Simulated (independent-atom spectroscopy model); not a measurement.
**X-ray reflectivity of IrO₂ / HfN / ZnO / Al₂O₃**

Model calculation of the specular X-ray reflectivity by Parratt recursion with Névot-Croce roughness and Henke factors; no beam divergence or background; θ is the grazing angle of incidence, not 2θ. Photon energy 17479.3 eV; layers from the top.

| layer | density (g/cm³) | thickness (nm) | roughness of its top (nm) |
| --- | --- | --- | --- |
| IrO₂ | 11.58 | 11.9 | 0.7 |
| HfN | 12.28 | 2.97 | 0.26 |
| ZnO | 5.09 | 4.99 | 0.51 |
| Al₂O₃ | 3.95 | substrate | 0.24 |

(θ (°), log₁₀ R): (0.070, -0.03), (0.090, -0.04), (0.110, -0.05), (0.130, -0.06), (0.150, -0.09), (0.170, -0.12), (0.190, -0.19), (0.210, -0.37), (0.230, -0.90), (0.250, -1.53), (0.270, -1.31), (0.290, -1.33), (0.310, -1.62), (0.330, -2.25), (0.350, -2.80), (0.370, -2.21), (0.390, -2.02), (0.410, -2.12), (0.430, -2.50), (0.450, -3.43), (0.470, -3.52), (0.490, -2.87), (0.510, -2.74), (0.530, -2.87), (0.550, -3.22), (0.570, -3.88), (0.590, -4.30), (0.610, -3.83), (0.630, -3.63), (0.650, -3.61), (0.670, -3.74), (0.690, -4.06), (0.710, -4.79), (0.730, -5.14), (0.750, -4.33), (0.770, -4.08), (0.790, -4.12), (0.810, -4.41), (0.830, -5.17), (0.850, -5.47)

The reflectivity stays below one half from 0.21° on. Away from its ends the grid shows 5 minima deeper than 0.02 in log₁₀ R, and log₁₀ R is -5.5 at 0.85°.
